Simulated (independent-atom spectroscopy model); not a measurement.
Calculated: angle-resolved photoelectron peak ratio of a uniform film on a substrate, with effective attenuation lengths from TPP-2M inelastic mean free paths (nominal band gaps) corrected for elastic scattering by the single-scattering albedo, Dirac-Hartree-Slater cross sections, magic-angle geometry in the dipole approximation. Angles are from the surface normal. Film Zr (5.84 g/cm³) on MgO (3.58 g/cm³), photon energy 1486.7 eV, peaks Zr 3p3/2 (film) and Mg 1s (substrate).

Attenuation lengths: 2.06 nm for the film peak in the film, 0.541 nm for the substrate peak in the film and 0.545 nm in the substrate.

Question: The model is R = R∞·[1 − exp(−d/(L_f cos θ))]/exp(−d/(L_s cos θ)), with L_f and L_s the lengths of the film and substrate peaks in the film, and R∞ = 1.223 the ratio of the two bulk signals. How thick is the film?

```
emission angle (°)  film/substrate ratio
                 0                  12.8
                10                  13.5
                20                  16.1
                30                  22.1
                40                  37.1
                45                  53.6
                50                  85.8
                55                   158
```

Answer: d = 1.6 nm. At normal emission 1 − exp(−d/L_f) = 0.540 and exp(−d/L_s) = 0.0518, which gives R ≈ 12.8.
